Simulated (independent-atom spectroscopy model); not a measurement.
**YbFe₄Ge₂: photoelectron survey**

Material: YbFe₄Ge₂, density 8.882 g/cm³ (from a cell in the Crystallography Open Database). Simulated survey. Each area is atoms × Dirac-Hartree-Slater cross section × dipole angular factor (unpolarised light) × TPP-2M mean free path, with flat transmission and tabulated elemental binding energies, so there are no chemical shifts. The TPP-2M gap parameter is set to 0, which shortens the paths if the solid is an insulator. At this photon energy non-dipole terms are ignored and TPP-2M is extrapolated. Listed are full shells bound by more than 14 eV, with kinetic energy above 150 eV and area above 1 % of the strongest (a doublet is listed only if both partners pass the cuts on binding and kinetic energy, and then whole if its stronger partner passes 1 %); Auger lines and the 2s levels of N, O and F are left out, and shallow levels are bands in real solids.

Conditions: photon energy 2984.3 eV, 60° between source and analyser.

```csv
binding energy (eV),assignment,relative intensity
24.1,Yb 5p3/2,2.9
29.2,Ge 3d5/2,2.2
29.8,Ge 3d3/2,1.5
30.3,Yb 5p1/2,1.5
52.0,Yb 5s,1.6
52.7,Fe 3p,16.0
91.3,Fe 3s,12.1
120.8,Ge 3p3/2,13.3
124.9,Ge 3p1/2,7.1
180.1,Ge 3s,10.5
182.4,Yb 4d5/2,25.3
191.2,Yb 4d3/2,18.2
339.7,Yb 4p3/2,21.2
388.7,Yb 4p1/2,10.5
480.5,Yb 4s,8.5
706.8,Fe 2p3/2,74.5
719.9,Fe 2p1/2,39.0
844.6,Fe 2s,64.4
1217.0,Ge 2p3/2,79.4
1248.1,Ge 2p1/2,41.5
1414.6,Ge 2s,41.1
1528.0,Yb 3d5/2,100.0
1576.0,Yb 3d3/2,69.4
1950.0,Yb 3p3/2,43.7
2173.0,Yb 3p1/2,16.7
2398.0,Yb 3s,9.4
```

Problem. How do the shares of the listed intensity compare with the atomic fractions?

Solution. Yb: 45.0 % of the intensity, 14.3 % of the atoms; Fe: 28.2 % of the intensity, 57.1 % of the atoms; Ge: 26.9 % of the intensity, 28.6 % of the atoms. Subshell cross sections and mean free paths differ from peak to peak.
